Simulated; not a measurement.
Te:
```xyz
3
Lattice="4.2004 0.0000 0.0000 0.0000 5.5642 0.0000 0.0000 0.0000 30.0000" Properties=species:S:1:pos:R:3 pbc="T T F"
Te     0.0000     0.0000    15.0000
Te     2.1002     1.9003    16.0482
Te     2.1002     3.6639    13.9518
```
The layer is periodic in x and y and isolated along z.

Relaxed with r²SCAN+D4.

**Question.** Tabulate the total density of states from plane-wave PAW r²SCAN+D4.

**Answer.** States/eV per cell of 3 atoms, means over 0.25 eV bins, energy of the bin centre from the valence-band maximum.

| E (eV) | total |
|---|---|
| -7.85 | 0.00 |
| -7.60 | 0.00 |
| -7.35 | 0.00 |
| -7.10 | 0.00 |
| -6.85 | 0.00 |
| -6.60 | 0.00 |
| -6.35 | 0.00 |
| -6.10 | 0.00 |
| -5.85 | 0.00 |
| -5.60 | 0.00 |
| -5.35 | 0.00 |
| -5.10 | 0.28 |
| -4.85 | 0.63 |
| -4.60 | 1.12 |
| -4.35 | 4.65 |
| -4.10 | 3.31 |
| -3.85 | 2.07 |
| -3.60 | 2.98 |
| -3.35 | 2.05 |
| -3.10 | 2.73 |
| -2.85 | 3.13 |
| -2.60 | 0.95 |
| -2.35 | 0.45 |
| -2.10 | 1.54 |
| -1.85 | 1.91 |
| -1.60 | 3.06 |
| -1.35 | 2.99 |
| -1.10 | 3.69 |
| -0.85 | 3.06 |
| -0.60 | 2.91 |
| -0.35 | 2.47 |
| -0.10 | 2.04 |
| 0.15 | 0.00 |
| 0.40 | 0.00 |
| 0.65 | 0.00 |
| 0.90 | 0.00 |
| 1.15 | 0.00 |
| 1.40 | 0.02 |
| 1.65 | 3.26 |
| 1.90 | 7.33 |
| 2.15 | 4.58 |
| 2.40 | 4.11 |
| 2.65 | 3.34 |
| 2.90 | 1.07 |
| 3.15 | 0.28 |
| 3.40 | 0.00 |
| 3.65 | 0.00 |
| 3.90 | 0.00 |
| 4.15 | 0.00 |
| 4.40 | 0.27 |
| 4.65 | 0.51 |

Space group P2/m (β-tellurene-type). The layer was typed in or built on a layer type; whether it exists free-standing was not checked. The cell was relaxed with r²SCAN+D4 under the symmetry of its start; whether a distortion lowers the energy is not shown. Scalar-relativistic: spin–orbit coupling is off unless named, which matters more the heavier the elements.

Potentials: the later of the program's two PAW sets.
